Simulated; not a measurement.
The relaxed structure here is a generated cell of AlRh: the first start was made by a random draw of sites in a space group, and the end was not matched to a known phase here, so it may be hypothetical.

The end point of a relaxation of AlRh. Space group Amm2 (No. 38). Method: PBEsol (plane waves to 420 eV, PAW, scalar-relativistic).

```xyz
2
Lattice="2.9624 0.0000 0.0000 0.0000 1.4963 3.3178 0.0000 -1.4963 3.3178" Properties=species:S:1:pos:R:3 pbc="T T T"
Al     1.4812     0.0000     0.2469
Rh     0.0000     0.0000     4.8779
```

```json
{
 "volume_per_atom": "14.71 Å³",
 "band_gap": "zero (metallic)",
 "Density of states at the Fermi level": "about 0.24 states/eV/atom (0.05 eV Fermi–Dirac broadening, 16×17×17 k-mesh)",
 "shortest_distances": "Al–Rh 2.48 Å; Al–Al 2.96 Å; Rh–Rh 2.96 Å",
 "k-mesh": "16×17×17"
}
```

Band energies at high-symmetry points (eV from the Fermi level; labels of this space group; no spin-orbit coupling), from −5 eV up to 1.1 eV:

| point | energies |
|---|---|
| Γ | -4.05 -3.59 -1.96 -1.48 -0.66 |
| Y | -3.81 -2.16 -1.15 -0.85 -0.74 |
| C0 | -4.68 -3.35 -1.87 -1.72 -0.79 -0.06 |
| Σ0 | -4.68 -3.35 -1.87 -1.72 -0.79 -0.06 |
| Z | -3.41 -3.02 -2.02 -1.61 |
| A0 | -4.94 -4.59 -3.76 -1.95 -0.09 0.60 |
| E0 | -4.94 -4.59 -3.76 -1.95 -0.09 0.60 |
| T | -3.99 -2.19 -1.42 -1.40 -0.92 -0.69 |

No spin polarisation in the result.

The run could not lower the symmetry of its start; a shaken copy of this end point relaxes with PBEsol to Pm-3m (No. 221), 0.40 eV/atom lower.
